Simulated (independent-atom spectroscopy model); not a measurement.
Calculated for a thin film: kinematic factor at the mean atomic weight, Rutherford cross section in the laboratory frame with L'Ecuyer screening, area = atoms × cross section. Energy loss, isotope splitting and nuclear resonances are left out, resolution is ideal, and atoms about as light as the ion give no peak. Conditions: 1.5 MeV ⁴He ions, scattering angle 150°.

Task: Which composition gives this spectrum?

```
energy (keV)  relative intensity
        1327               100.0
        1370                85.9
```

In this model the signal per atom, relative to the largest, is 0.582 for the peak at 1327, 1.00 for the peak at 1370.

A. HoSb₂
B. Ho₅Sb₃
C. HoSb
D. Ho₄Sb₃

Result: A. Assignments: 1327 Sb, 1370 Ho. Intensity over signal per atom gives Sb 100.0/0.582 ≈ 170, Ho 85.9/1.00 ≈ 86, in the ratio 2 : 1.
